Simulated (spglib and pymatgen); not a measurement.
NiSe in R3m

```cif
data_Ni9Se9
_chemical_formula_sum 'Ni9 Se9'
_space_group_name_H-M_alt 'R3m :H'
_space_group_IT_number 160
_space_group_name_Hall 'R 3 -2"'
_cell_length_a 9.94586
_cell_length_b 9.94586
_cell_length_c 3.31597
_cell_angle_alpha 90.000
_cell_angle_beta 90.000
_cell_angle_gamma 120.000
loop_
_atom_site_label
_atom_site_type_symbol
_atom_site_symmetry_multiplicity
_atom_site_Wyckoff_symbol
_atom_site_fract_x
_atom_site_fract_y
_atom_site_fract_z
_atom_site_occupancy
Ni1 Ni 9 b 0.49644 0.24822 0.24101 1
Se1 Se 9 b 0.22042 0.44084 0.05499 1
```

Question: Decompose the zone-centre vibrations into irreducible representations and say which are IR or Raman active.

Answer: Point group 3m, 6 atoms in the primitive cell, 18 modes. Γ = 4A1 + 2A2 + 6E. Acoustic: A1 + E. IR active: 3A1 + 5E. Raman active: 3A1 + 5E. Silent: 2A2. (Labels as in phonopy's character tables, standard setting.)

Structure: Materials Project mp-15651, relaxed with DFT. Analysis: spglib and pymatgen, 0.01 Å.
